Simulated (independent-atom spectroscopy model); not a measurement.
**X-ray fluorescence of YMgNi₄**

Material: YMgNi₄, density 6.907 g/cm³ (from a DFT-relaxed cell). Simulated primary fluorescence of a thick homogeneous sample (Sherman equation, xraylib cascade cross sections); no secondary enhancement or detector response. Only a fixed set of main lines is modelled (Kα, Kβ; from Sc Lℓ, Lη, Lα, Lβ1-4,6,15, Lγ1-3; from Gd Mα and Mβ, which are rough), and Siegbahn partners within 80 eV are merged at their weighted mean. Lines under 1 keV or 0.3 % are left out.

Conditions: 59.54 keV photons, incidence 45°, take-off 45° from the surface.

```
energy (keV)  assignment  relative intensity  depth (μm)
       7.472    Ni Kα1,2                44.0          12
       8.265    Ni Kβ1,3                 7.8          16
      14.933     Y Kα1,2               100.0          18
      16.734     Y Kβ1,3                21.7          24
      17.013       Y Kβ2                 3.1          25
```

The depth is the 1/e sampling depth of each line in this geometry.

Problem. How do the shares of the listed intensity compare with the atomic fractions?

Solution. Y: 70.7 % of the intensity, 16.7 % of the atoms; Ni: 29.3 % of the intensity, 66.7 % of the atoms. Excitation, fluorescence yield and absorption in the matrix differ from line to line. No peak is listed for Mg (not excited, outside the range or under the cut).
